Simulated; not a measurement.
Consider the following.

Relaxed CaTiO$_{3}$ (cubic perovskite):

```yaml
crystal:
  lattice:
    - [3.88239, 0.00000, 0.00000]
    - [0.00000, 3.88239, 0.00000]
    - [0.00000, 0.00000, 3.88239]
  atoms:
    - { symbol: Ca, position: [0.00000, 0.00000, 0.00000] }
    - { symbol: Ti, position: [0.50000, 0.50000, 0.50000] }
    - { symbol: O, position: [0.00000, 0.50000, 0.50000] }
    - { symbol: O, position: [0.50000, 0.50000, 0.00000] }
    - { symbol: O, position: [0.50000, 0.00000, 0.50000] }
```

In each cell atom 5 (O, nearest neighbour Ti at 1.941 Å; its periodic images, 3.9 Å or more away, move with it) moves by s·(0.577, 0.577, 0.577) (along Cartesian [111]), the rest being held.

Method: PBE (plane waves to 420 eV, PAW, scalar-relativistic). k mesh 7×7×7 (Γ-centred), Fermi-Dirac smearing 0.05 eV. E stands for the smeared free energy. CaTiO3 is run without spin polarisation. CaTiO3 was relaxed with its symmetry unable to fall. The PAW data are the program's earlier set. This is a high-temperature form of CaTiO3. ΔE is measured from the undisplaced structure.

The scan covers s from -0.390 to 0.390 Å in 11 points.

Is the energy the same for equal positive and negative displacements?

Even: the same for both signs. With its periodic images moving along, the atom's site symmetry in this cell is 4/mmm.

What force acts on the atom along the line at s = -0.390 Å?

2.85 eV/Å.

What is the force constant k = d²E/ds² of this move at s = 0?

6.29 eV/Å².

(For displaced atoms, the force is minus the slope of the energy, and its curvature is a force constant, which sets phonon frequencies.)
